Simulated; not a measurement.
A run. Input:

Input:
```yaml
crystal:
  lattice:
    - [4.3661999489, 0.0, 0.0]
    - [-2.1830999745, 3.7812400738, 0.0]
    - [0.0, 0.0, 4.9536]
  atoms:
    - { symbol: Se, position: [0.2254, 0.0, 0.8333333333] }
    - { symbol: Se, position: [0.0, 0.2254, 0.1666666667] }
    - { symbol: Se, position: [0.7746, 0.7746, 0.5] }
kpoints:
  mp_grid: { grid: [6, 6, 5] }
basis: { xc_grid: 2 }
hamiltonian:
  xc: pbesol
  pseudopotentials: { paw: { folder: ./paw }, kind: paw }
scf:
  occupations: { method: gaussian, width: 0.05 }
relax:
  f_tol: 0.02
  max_steps: 150
  cell: {}
output: { eigenvalues: true }
```

Output (shortened):

```
Pseudopotential: Se, paw, valence charge 16
Functional definition: PBEsol
Crystal: 3 atoms, lattice volume = 81.782 Å³
Basis set: ecut = 420 eV, 1583 PW (Γ), exchange–correlation on 60×60×72 points (8 copies of the dense FFT grid, shifted against one another)
Bands: 29, of which v1, the nominal top of the filled ones, is band 24 counted from 1 (23 counted from 0)
Symmetry: 6 space group operations
Space group: P3121 (ITA 152), of the structure as read, at distance tolerance 4.3e-5 Å
k-points: 27 of 180 (time reversal used)
SCF 1 converged in 7 iterations: F = -16272.576596 eV  dr2 = 5.31e-8
relax step   1: F+E_penalty+E_count = -16272.57659564 eV  Δ(F+E_penalty+E_count) = +0.000e0 eV  max|allowed force component| = 2.840e-1 eV/Å  Δτ_max = 0.0000 Å  P = +0.161 GPa  Ω = 81.782 Å³  (7 SCF iters, dr2 threshold 1.00e-7 eV, accepted)
Crystal: 3 atoms, lattice volume = 76.704 Å³
Basis set: ecut = 420 eV, 1475 PW (Γ), exchange–correlation on 60×60×72 points (8 copies of the dense FFT grid, shifted against one another)
SCF 2 converged in 5 iterations: F = -16272.614895 eV  dr2 = 2.44e-7
relax step   2: F+E_penalty+E_count = -16272.61489488 eV  Δ(F+E_penalty+E_count) = -3.830e-2 eV  max|allowed force component| = 1.836e-1 eV/Å  Δτ_max = 0.0482 Å  P = +0.607 GPa  Ω = 76.704 Å³  energy of the carried Pulay correction = +5.984e-4 eV  (5 SCF …
Crystal: 3 atoms, lattice volume = 71.991 Å³
Basis set: ecut = 420 eV, 1397 PW (Γ), exchange–correlation on 60×60×72 points (8 copies of the dense FFT grid, shifted against one another)
SCF 3 converged in 6 iterations: F = -16272.644059 eV  dr2 = 6.96e-8
relax step   3: F+E_penalty+E_count = -16272.64405936 eV  Δ(F+E_penalty+E_count) = -2.916e-2 eV  max|allowed force component| = 1.091e-1 eV/Å  Δτ_max = 0.0699 Å  P = -0.236 GPa  Ω = 71.991 Å³  energy of the carried Pulay correction = +1.189e-3 eV  (6 SCF …
Crystal: 3 atoms, lattice volume = 71.584 Å³
Basis set: ecut = 420 eV, 1409 PW (Γ), exchange–correlation on 60×60×72 points (8 copies of the dense FFT grid, shifted against one another)
SCF 4 converged in 5 iterations: F = -16272.645720 eV  dr2 = 2.56e-8
relax step   4: F+E_penalty+E_count = -16272.64571985 eV  Δ(F+E_penalty+E_count) = -1.660e-3 eV  max|allowed force component| = 2.088e-2 eV/Å  Δτ_max = 0.0106 Å  P = +0.450 GPa  Ω = 71.584 Å³  energy of the carried Pulay correction = +1.242e-3 eV  (5 SCF …
Crystal: 3 atoms, lattice volume = 73.260 Å³
SCF 5 converged in 5 iterations: F = -16272.644816 eV  dr2 = 4.68e-8
relax step   5: F+E_penalty+E_count = -16272.64481621 eV  Δ(F+E_penalty+E_count) = +9.036e-4 eV  max|allowed force component| = 5.614e-4 eV/Å  Δτ_max = 0.0156 Å  P = -0.457 GPa  Ω = 73.260 Å³  energy of the carried Pulay correction = +1.027e-3 eV  (5 SCF …
Crystal: 3 atoms, lattice volume = 72.373 Å³
SCF 6 converged in 7 iterations: F = -16272.646515 eV  dr2 = 1.57e-11
relax step   6: F+E_penalty+E_count = -16272.64651509 eV  Δ(F+E_penalty+E_count) = -7.952e-4 eV  max|allowed force component| = 1.492e-3 eV/Å  Δτ_max = 0.0058 Å  P = +0.009 GPa  Ω = 72.373 Å³  energy of the carried Pulay correction = +1.140e-3 eV  (7 SCF iters, accepted)
Crystal: 3 atoms, lattice volume = 72.373 Å³
SCF 7 converged in 6 iterations: F = -16272.645668 eV  dr2 = 2.78e-11
relax step   7: F+E_penalty+E_count = -16272.64566769 eV  Δ(F+E_penalty+E_count) = +8.474e-4 eV  max|allowed force component| = 1.187e-3 eV/Å  Δτ_max = 0.0000 Å  P = +0.005 GPa  Ω = 72.373 Å³  stress off target by 9.12e-3 GPa  SCF on the basis re-selected at …
SCF converged after 6 iterations
Free energy (F): -16272.645668 eV
Harris-Foulkes:  -16272.645668 eV  (|F-HF|=6.73e-11)
Internal energy: -16272.645668 eV  (E = F + TS)
E sigma→0 (E₀):  -16272.645668 eV
Fermi energy:    8.483487 eV
--- Per-component energies (eV) ---
  E_band       = -1178.952644
  E_kinetic    = 328.470901
  E_local      = -7823.003595  (includes V_loc(G=0)·N_el)
  E_nonlocal   = -1055.500438
  E_hartree    = 4105.052648
  E_xc         = -251.951515
  E_vxc        = -268.649146  (∫ρ·V_xc dr)
  E_paw        = -6260.050095  (= ΣΔE_a)
  E_vpaw       = -570.374754  (= ΣTr[D̂ρ^β])
  E_aug_tail   = -0.001113  (compensation charges beyond the density's cutoff)
  E_ewald      = -5318.687816
  E_core_change = 3.025355  (= ΣΔE_core)
  E_smearing   =  0.000000  (= −TS)
  E_closure    =  0.000000  (closes the sum)
  Σ components = -16272.645668   (vs F -16272.645668, Δ=0.00e0)
--- Forces (eV/Å), atoms counted from 1 ---
  atom   1  Se    -0.00118661     0.00000000     0.00000000
  atom   2  Se     0.00059331    -0.00102764     0.00000000
  atom   3  Se     0.00059331     0.00102764     0.00000000
  max |Σ_I F_I| component: 9.32e-18 eV/Å
--- Stress (GPa, compression-positive) ---
        0.009125       0.000000       0.000000
        0.000000       0.009125       0.000000
        0.000000       0.000000      -0.003750
  P = ⅓ Tr σ = 0.0048 GPa (0.048 kbar)
--- Band table (eV; the first three rows and the last of 27) ---
  k-point 0: bands = ["-40.3757", "-40.3757", "-40.3475", "-40.3433", "-40.3433", "-40.3049", "-40.1901", "-40.1860", "-40.1860", "-40.1478", "-40.1478", "-40.1464", "-40.1176", "-40.1004", "-40.1004", "-7.9976", "-3.8951", "-3.8951", "4.3805", "4.6162", …
  k-point 1: bands = ["-40.3845", "-40.3652", "-40.3483", "-40.3469", "-40.3374", "-40.3084", "-40.1900", "-40.1876", "-40.1846", "-40.1484", "-40.1471", "-40.1464", "-40.1162", "-40.1035", "-40.0984", "-7.8151", "-5.2435", "-2.5382", "4.0296", "4.4992", …
  k-point 2: bands = ["-40.3894", "-40.3564", "-40.3510", "-40.3487", "-40.3284", "-40.3174", "-40.1896", "-40.1888", "-40.1837", "-40.1489", "-40.1467", "-40.1465", "-40.1124", "-40.1077", "-40.0975", "-7.2749", "-6.4013", "-1.5575", "3.4749", "4.7933", …
  k-point 26: bands = ["-40.3890", "-40.3557", "-40.3507", "-40.3482", "-40.3285", "-40.3175", "-40.1900", "-40.1889", "-40.1831", "-40.1500", "-40.1463", "-40.1455", "-40.1156", "-40.1097", "-40.0933", "-6.3135", "-5.6851", "-3.3071", "2.1519", "2.2675", …
--- Relaxed structure (6 steps of the walk, 5 accepted, 1 SCFs on fresh bases) ---
  F+E_penalty+E_count = -16272.64566769 eV   max|allowed force component| = 1.187e-3 eV/Å   (the final SCF, on the basis selected at the relaxed cell)
  cell:  # Å, volume = 72.3734 Å³
    - [4.04060513512463, 2.671468753189127e-11, -6.665657794953511e-18]
    - [-2.0203025675854507, 3.4992666936664265, 3.332828897514941e-18]
    - [-7.56241190034843e-18, 0.0, 5.118649763003909]
  atoms:
    - { symbol: Se, position: [0.2486660158357833, 6.195676790840439e-19, 0.8333333333333336] }
    - { symbol: Se, position: [1.4189721773454906e-17, 0.24866601583578338, 0.16666666666666669] }
    - { symbol: Se, position: [0.7513339841642167, 0.7513339841642169, 0.5000000000000001] }
```

Cost: roughly 30 core-seconds on shared cores.

Space group P3_121 (trigonal Se type). The PBEsol relaxation kept the symmetry of its start. A crystal of weakly bound chains computed without a dispersion correction: the cell and the soft elastic constants depend strongly on that. Spin–orbit coupling is left out wherever it is not named.

Potentials: the earlier of the program's two PAW sets. The files were generated under PBE; for other functionals the program regenerates the frozen cores, and for LDA and PBEsol the local potential too.

The program is a plane-wave DFT code.
